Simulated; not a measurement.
VN (zinc blende, F-43m) at seven volumes, plane-wave PAW HSE06, scaled uniformly. One row is withheld.

| V (Å³/atom) | P (GPa) |
|---|---|
| 10.477 | 23.00 |
| 10.822 | 14.06 |
| 11.168 | ? |
| 11.513 | -0.03 |
| 11.858 | -5.53 |
| 12.204 | -10.02 |
| 12.549 | -13.97 |

Fit the shown pressures and predict the withheld one.

P = (3/2)B₀(x^(7/2) − x^(5/2))[1 + (3/4)(B′ − 4)(x − 1)] with x = (V₀/V)^(2/3). Least squares on the six rows gives V₀ = 11.511 Å³/atom, B₀ = 197 GPa, B′ = 4.58. At V = 11.168, x = 1.0204 and P = 6.39 GPa. The run itself gave 6.44 GPa.

A made-up cell: these elements were put on the sites of a structure type; the Crystallography Open Database copy checked does not list it. It is not the phase usual at ambient conditions (space group No. 225). Symmetry was held in the HSE06 relaxation; its stability against distortions is not shown here. Spin order of the final state: ferromagnetic, the only order run, not a proven ground state. The cell computed holds one magnetic atom, so no antiferromagnetic order was within reach. Other orbital occupations within this spin state were not tried.

Potentials: the later of the program's two PAW sets.
